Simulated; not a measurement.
What settings do to one calculation: B started on a Mg site next to a Mg vacancy in rocksalt MgS, 15 atoms, charge −2

unnamed code (PAW, plane waves), atoms fixed. The base input:

```yaml
crystal:
  lattice:
    - [0.000000, 5.181980, 5.181980]
    - [5.181980, 0.000000, 5.181980]
    - [5.181980, 5.181980, 0.000000]
  atoms:
    - { symbol: S, position: [0.754157, 0.251411, 0.247247], spin: 0.333 }
    - { symbol: S, position: [0.242191, 0.747616, 0.750536], spin: 0.333 }
    - { symbol: S, position: [0.244773, 0.749783, 0.254479], spin: 0.333 }
    - { symbol: S, position: [0.752579, 0.245355, 0.749233], spin: 0.333 }
    - { symbol: S, position: [0.254592, 0.245383, 0.751367], spin: 0.333 }
    - { symbol: S, position: [0.747656, 0.749482, 0.254097], spin: 0.333 }
    - { symbol: S, position: [0.252012, 0.249548, 0.248422], spin: 0.333 }
    - { symbol: S, position: [0.754233, 0.745162, 0.745089], spin: 0.333 }
    - { symbol: Mg, position: [0.996825, 0.998739, 0.000813] }
    - { symbol: Mg, position: [0.501370, 0.499469, 0.994435] }
    - { symbol: Mg, position: [0.997732, 0.503492, 0.997968] }
    - { symbol: Mg, position: [0.501968, 0.993083, 0.502202] }
    - { symbol: Mg, position: [0.502787, 0.999667, 0.999966] }
    - { symbol: Mg, position: [0.997918, 0.496360, 0.499772] }
    - { symbol: B, position: [0.501538, 0.492144, 0.505184], spin: 0.333 }
  symmetry: { detect: false }
kpoints:
  mp_grid: { grid: [1, 1, 1], shift: [0.25, 0.25, 0.25] }
hamiltonian:
  xc: pbesol
total_charge: -2
magnetization:
  spin_polarized: true
scf:
  occupations: { method: fermi_dirac, width: 0.01 }
output:
  forces: true
  eigenvalues: true
  populations: true
  charged_corrections: { epsilon: 10 }
```

Command:

```sh
dft run in.yaml --threads 2 --pin off --max-ram 30400MiB --runs-dir r --events-out ev --progress --plain
```

It converged in 15 iterations and 5.5 s of wall time on a shared host; largest force component 0.75 eV/Å. The cutoff was the default, 420 eV. The base isn't a converged reference: it has few k points, and its atoms are unrelaxed. Each run below changes the keys shown and caps the iterations.

| run | changed | ending | iterations | free energy less the base (meV per atom) | rms change of forces (eV/Å) | change of pressure (GPa) | wall time (s, shared host) |
| --- | --- | --- | --- | --- | --- | --- | --- |
| 1 | dr2_threshold 0.01, xc lda, accuracy low, max_iter 100 | converged | 10 | other zero | 0.051 | – | 10 CPU |
| 2 | ecutrho_ratio 2, max_iter 70 | converged | 15 | 0.0 | 0.000 | – | 6.1 CPU |
| 3 | n_extra_bands 0, initial_magnetization 2, max_iter 50 | refused | – | – | – | – | – |
| 4 | max_iter 2, dispersion d3bj, xc revpbe | not converged | – | – | – | – | – |
| 5 | initial_magnetization 1, max_iter 50 | converged | 15 | 0.0 | 0.000 | – | 6.2 CPU |
| 6 | max_iter 60, total_charge 4 | converged | 24 | other zero | 0.710 | – | 7.4 CPU |
| 7 | ecutrho_ratio 3, n_extra_bands 60, max_iter 60 | converged | 16 | 0.0 | 0.000 | – | 7.9 CPU |
| 8 | xc_grid 3 (2 is the default), dispersion d3bj, max_iter 60 | converged | 15 | other zero | 0.079 | – | 6.3 CPU |
| 9 | xc_grid 1 (2 is the default), max_iter 14 | converged | 14 | 0.0 | 0.000 | – | 4.6 CPU |

«Other zero»: another functional, charge or dispersion term moves the zero of energy, so the difference says nothing of accuracy.

Runs lost to time or memory, or doubtful for a known weakness of the program, are left out.

Which changes leave the result alone, and which of the same physical model moves the forces most?

The forces move by under 0.002 eV/Å in runs 2, 5, 7, 9. Among the runs with the same functional, charge and dispersion term, none moves them by over 0.01 eV/Å.

Why did some runs give no result?

- run 3: inconsistent input (scf.n_extra_bands): n_bands = 57 cannot host the net starting moment |Σ_I m_I| = 2.0000 μB: with N_el = 113 the majority spin channel must hold (N_el + |M|)/2 = 57.5000 electrons at no more than one per band — at least 58 bands (57 bands …
- run 4: did not converge after 2 iterations: dr2 = 1.99e0 (threshold 1.00e-7), under the density mixer `msr1`, which `scf.mixing.algorithm: auto` chose by the deck's other keys (type `scf.mixing.algorithm: msr1` to keep it);
